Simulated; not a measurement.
Input and command of a calculation (plane waves; scalar-relativistic PAW potentials unless the input names others):

```yaml
crystal:
  lattice:
    - [0.0, 3.9429466677, 3.9429466677]
    - [3.9429466677, 0.0, 3.9429466677]
    - [3.9429466677, 3.9429466677, 0.0]
  atoms:
    - { symbol: Na, position: [0.0, 0.0, 0.0] }
    - { symbol: Li, position: [0.130399644, 0.6232001187, 0.6232001187] }
    - { symbol: Li, position: [0.6232001187, 0.6232001187, 0.6232001187] }
    - { symbol: Li, position: [0.6232001187, 0.130399644, 0.6232001187] }
    - { symbol: Li, position: [0.6232001187, 0.6232001187, 0.130399644] }
    - { symbol: Hg, position: [0.25, 0.25, 0.25] }
basis:
  ecutwfc: 500
kpoints:
  mp_grid: { grid: [1, 1, 1] }
hamiltonian:
  xc: r2scan
scf:
  occupations: { method: gaussian, width: 0.1 }
  max_iter: 80
output:
  forces: true
  eigenvalues: true
  stress: true
```

```bash
dft run input.yaml --threads 1 --pin off --max-ram 2560MiB --backend cpu --events-out ev --progress --plain --runs-dir out
```

Abridged log:
```
Basis set: ecut = 500 eV, 3119 PW (Γ), exchange–correlation on 180×180×180 points (64 copies of the dense FFT grid, shifted against one another)
Bands: 27, of which v1, the nominal top of the filled ones, is band 21 counted from 1 (20 counted from 0)
Symmetry: 24 space group operations
k-points: 1
SCF iter   1: F=—  HF=-16129.973134 eV  |F-HF|=—  |Δ(HF+E_count)|=         —  Δρ=1.88e-2  dr2=1.48e0  dr2_τ=1.86e-2  ethr=1.77e-3  ⟨swp⟩=5.0  Hψ=100  notcnv=0
SCF iter   2: F=—  HF=-16130.050293 eV  |F-HF|=—  |Δ(HF+E_count)|=   7.72e-2  Δρ=1.37e-2  dr2=7.87e-1  dr2_τ=2.18e-3  ethr=1.77e-3  ⟨swp⟩=2.0  Hψ=43  notcnv=0  defer=1
SCF iter   3: F=—  HF=-16129.989418 eV  |F-HF|=—  |Δ(HF+E_count)|=   6.09e-2  Δρ=4.22e-3  dr2=7.04e-2  dr2_τ=3.37e-4  ethr=1.77e-3  ⟨swp⟩=2.0  Hψ=34  notcnv=0  defer=1
SCF iter   4: F=—  HF=-16129.981895 eV  |F-HF|=—  |Δ(HF+E_count)|=   7.52e-3  Δρ=2.04e-3  dr2=1.81e-2  dr2_τ=1.32e-4  ethr=1.72e-4  ⟨swp⟩=2.0  Hψ=43  notcnv=0  defer=1
SCF iter   5: F=—  HF=-16129.980212 eV  |F-HF|=—  |Δ(HF+E_count)|=   1.68e-3  Δρ=1.15e-3  dr2=4.56e-3  dr2_τ=2.36e-5  ethr=4.42e-5  ⟨swp⟩=2.0  Hψ=35  notcnv=0  defer=1
SCF iter   6: F=—  HF=-16129.979772 eV  |F-HF|=—  |Δ(HF+E_count)|=   4.40e-4  Δρ=4.34e-4  dr2=4.84e-4  dr2_τ=1.26e-5  ethr=1.11e-5  ⟨swp⟩=2.0  Hψ=27  notcnv=0  defer=1
SCF iter   7: F=—  HF=-16129.979714 eV  |F-HF|=—  |Δ(HF+E_count)|=   5.88e-5  Δρ=1.46e-4  dr2=6.09e-5  dr2_τ=1.16e-6  ethr=1.18e-6  ⟨swp⟩=2.0  Hψ=36  notcnv=0  defer=1
SCF iter   8: F=—  HF=-16129.979786 eV  |F-HF|=—  |Δ(HF+E_count)|=   7.23e-5  Δρ=3.24e-5  dr2=2.35e-6  dr2_τ=9.18e-8  ethr=1.49e-7  ⟨swp⟩=2.0  Hψ=30  notcnv=0  defer=1
SCF iter   9: F=—  HF=-16129.979786 eV  |F-HF|=—  |Δ(HF+E_count)|=   4.14e-7  Δρ=9.83e-6  dr2=2.32e-7  dr2_τ=1.15e-8  ethr=5.72e-9  ⟨swp⟩=2.0  Hψ=31  notcnv=0  defer=1
SCF iter  10: F=-16129.979786 eV  HF=-16129.979786 eV  |F-HF|=1.18e-9  |Δ(HF+E_count)|=   5.55e-8  Δρ=2.29e-6  dr2=8.89e-9  dr2_τ=7.10e-10  ethr=2.44e-10  ⟨swp⟩=9.0  Hψ=101  notcnv=0
SCF 1 converged in 10 iterations: F = -16129.979786 eV  dr2 = 8.89e-9
SCF converged after 10 iterations
Free energy (F): -16129.979786 eV
Harris-Foulkes:  -16129.979786 eV  (|F-HF|=1.18e-9)
Internal energy: -16129.810441 eV  (E = F + TS)
E sigma→0 (E₀):  -16129.895114 eV
Entropy (-TS):   -0.169345 eV (-28.224 meV/atom)
Fermi energy:    5.293605 eV
--- Forces (eV/Å), atoms counted from 1 ---
  atom   1  Na     0.00000000     0.00000000     0.00000000
  atom   2  Li     0.15731884    -0.15731884    -0.15731884
  atom   3  Li     0.15731884     0.15731884     0.15731884
  atom   4  Li    -0.15731884     0.15731884    -0.15731884
  atom   5  Li    -0.15731884    -0.15731884     0.15731884
  atom   6  Hg     0.00000000     0.00000000     0.00000000
--- Stress (GPa, compression-positive) ---
        2.334937       0.000000       0.000000
        0.000000       2.334937       0.000000
        0.000000       0.000000       2.334937
  P = ⅓ Tr σ = 2.3349 GPa (23.349 kbar)
```

Question: What is wrong with this input?

Answer: The fault is one k-point for a small cell (kpoints.mp_grid.grid: [8, 8, 8] → [1, 1, 1], the first being the value of the sound run). Setting it back cures it. The run converged all the same, with an energy at zero smearing 1.2 eV/atom above the reference's, pressure 2.33 GPa, largest force 0.272 eV/Å, no gap on the mesh, so convergence alone doesn't show that an input is right. A reference run on usual settings, whose relaxation ended at this geometry, converged, and the end of its own relaxation has pressure 0.00 GPa, largest force 0.000 eV/Å, no gap on the mesh.

It took 2.9 s on 1 thread of Intel(R) Xeon(R) 6975P-C (Granite Rapids) (shared host), peak memory 0.71 GiB.